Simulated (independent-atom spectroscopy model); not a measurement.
## X-ray reflectivity of AlN / IrO₂ / Si

Calculated: specular X-ray reflectivity by Parratt recursion with Névot-Croce roughness and Henke factors; no beam divergence or background; θ is the grazing angle of incidence, not 2θ. Photon energy 10000 eV; layers from the top.

| layer | density (g/cm³) | thickness (nm) | roughness of its top (nm) |
| --- | --- | --- | --- |
| AlN | 3.25 | 5.27 | 0.61 |
| IrO₂ | 11.29 | 15.7 | 1 |
| Si | 2.33 | substrate | 0.72 |

(θ (°), log₁₀ R): (0.090, -0.01), (0.130, -0.01), (0.170, -0.01), (0.210, -0.02), (0.250, -0.04), (0.290, -0.08), (0.330, -0.20), (0.370, -0.74), (0.410, -3.26), (0.450, -1.71), (0.490, -1.58), (0.530, -1.88), (0.570, -3.15), (0.610, -2.53), (0.650, -2.12), (0.690, -2.29), (0.730, -3.07), (0.770, -3.66), (0.810, -2.89), (0.850, -2.93), (0.890, -3.48), (0.930, -4.53), (0.970, -3.84), (1.010, -3.86), (1.050, -4.32), (1.090, -4.25), (1.130, -4.05), (1.170, -4.32), (1.210, -5.61), (1.250, -4.77), (1.290, -4.37), (1.330, -4.52), (1.370, -5.30), (1.410, -5.82), (1.450, -4.98), (1.490, -5.00), (1.530, -5.58), (1.570, -6.94), (1.610, -5.64), (1.650, -5.57), (1.690, -6.10), (1.730, -7.64), (1.770, -6.15), (1.810, -6.03), (1.850, -6.47), (1.890, -8.67), (1.930, -6.72), (1.970, -6.51), (2.010, -6.83), (2.050, -8.07)

The reflectivity stays below one half from 0.37° on. Away from its ends the grid shows 10 minima deeper than 0.02 in log₁₀ R, and log₁₀ R is -8.1 at 2.05°.
